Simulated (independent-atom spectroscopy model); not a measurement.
X-ray reflectivity of Ni / Si

Calculated: specular X-ray reflectivity by Parratt recursion with Névot-Croce roughness and Henke factors; no beam divergence or background; θ is the grazing angle of incidence, not 2θ. Photon energy 6930.3 eV; layers from the top.

| layer | density (g/cm³) | thickness (nm) | roughness of its top (nm) |
| --- | --- | --- | --- |
| Ni | 8 | 5.8 | 0.54 |
| Si | 2.33 | substrate | 0.49 |

| θ (°) | log₁₀ R |
| --- | --- |
| 0.1 | -0.01 |
| 0.15 | -0.01 |
| 0.2 | -0.01 |
| 0.25 | -0.03 |
| 0.3 | -0.14 |
| 0.35 | -0.24 |
| 0.4 | -0.35 |
| 0.45 | -0.48 |
| 0.5 | -0.63 |
| 0.55 | -0.79 |
| 0.6 | -0.97 |
| 0.65 | -1.17 |
| 0.7 | -1.40 |
| 0.75 | -1.66 |
| 0.8 | -1.95 |
| 0.85 | -2.30 |
| 0.9 | -2.74 |
| 0.95 | -3.31 |
| 1 | -3.71 |
| 1.05 | -3.41 |
| 1.1 | -3.13 |
| 1.15 | -2.97 |
| 1.2 | -2.89 |
| 1.25 | -2.86 |
| 1.3 | -2.87 |
| 1.35 | -2.92 |
| 1.4 | -3.00 |
| 1.45 | -3.10 |
| 1.5 | -3.24 |
| 1.55 | -3.40 |
| 1.6 | -3.61 |
| 1.65 | -3.86 |
| 1.7 | -4.19 |
| 1.75 | -4.64 |
| 1.8 | -5.26 |
| 1.85 | -5.34 |
| 1.9 | -4.89 |
| 1.95 | -4.60 |
| 2 | -4.44 |
| 2.05 | -4.34 |

The reflectivity stays below one half from 0.4° on. Away from its ends the grid shows 2 minima deeper than 0.02 in log₁₀ R, and log₁₀ R is -4.3 at 2.05°.
